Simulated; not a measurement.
AlZnInO4:
```xyz
7
Lattice="1.6282 0.9401 8.5384 -1.6282 0.9401 8.5384 0.0000 -1.8801 8.5384" Properties=species:S:1:pos:R:3 pbc="T T T"
In     0.0000     0.0000    25.5049
Al     0.0000     0.0000     5.4510
Zn     0.0000     0.0000    20.0215
O      0.0000     0.0000     3.5649
O      0.0000     0.0000    22.5285
O      0.0000     0.0000     7.3301
O      0.0000     0.0000    18.0593
```

Relaxed with PBEsol. Special points in fractions of this cell's reciprocal vectors: Γ (0.000, 0.000, 0.000); T (0.500, 0.500, 0.500); H2 (0.825, 0.175, 0.500); H0 (0.500, -0.175, 0.175); L (0.500, 0.000, 0.000); S0 (0.337, -0.337, 0.000); S2 (0.663, 0.000, 0.337); F (0.500, 0.000, 0.500).

List the band energies nearest the valence-band maximum at these points for DFT-PBEsol with PAW potentials.

In eV from the valence-band maximum; about four levels below and three above (degenerate sets whole), none deeper than 8.9 eV; points with the same levels are listed once.

| k | below | above |
|---|---|---|
| Γ | -0.79 -0.79 -0.50 -0.01 -0.01 | 1.80 4.89 5.38 |
| T | -0.83 -0.83 0.00 0.00 | 2.83 3.58 6.17 |
| H2 | -1.70 -1.42 -1.07 -0.33 | 6.62 7.59 8.17 |
| L | -1.48 -1.09 -0.60 -0.28 | 5.44 6.43 6.83 |
| S0 | -1.71 -1.39 -1.09 -0.33 | 6.63 7.59 8.21 |
| F | -1.38 -1.17 -0.83 -0.44 | 5.54 6.43 6.78 |

Space group R3m. The cell is a constructed one: a structure type filled with these elements; neither database checked (COD, Materials Project) lists it. Its standing as an ambient phase is unchecked. The PBEsol relaxation kept the symmetry of its start; of distortions, only those at the zone centre were tested. Scalar-relativistic: spin–orbit coupling is off unless named, which matters more the heavier the elements.

Potentials: the earlier of the program's two PAW sets. The files were generated under PBE; for other functionals the program regenerates the frozen cores, and for LDA and PBEsol the local potential too.
